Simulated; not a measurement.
InMo$_{3}$C (anti-perovskite), relaxed with PBEsol (plane waves, PAW): a = 4.172 Å, b = 4.172 Å, c = 4.172 Å, α = 90.00°, β = 90.00°, γ = 90.00°.

```
Quantity              Value
--------------------  -----
ΔH_f (eV/atom)         0.13
B₀ by P(V) fit (GPa)    241
K_Hill (GPa)            242
G_Hill (GPa)            104
Θ_D (K)                 453
```

Problem. The same phase is relaxed and computed with r²SCAN in the same code. What are the cell and these values now?

Solution. a = b = c = 4.1985 Å, α = β = γ = 90.00°.

* **ΔH_f (eV/atom)**: 0.17
* **B₀ by P(V) fit (GPa)**: 235
* **K_Hill (GPa)**: 235
* **G_Hill (GPa)**: 101
* **Θ_D (K)**: 448

Typed or built starts, not in the databases checked: InMo3C, anti-perovskite. All cells were relaxed under the symmetry of their starts (and spin orders); stability against distortions was not tested throughout. Named crystals with no word on spin ran without spin polarisation. Spin–orbit coupling is left out wherever it is not named.

Potentials: the earlier of the program's two PAW sets. The files were generated under PBE; for other functionals the program regenerates the frozen cores, and for LDA and PBEsol the local potential too.

The program is a plane-wave DFT code.

Formation energies count from the lowest solids of the elements computed at the same level, not from gases.
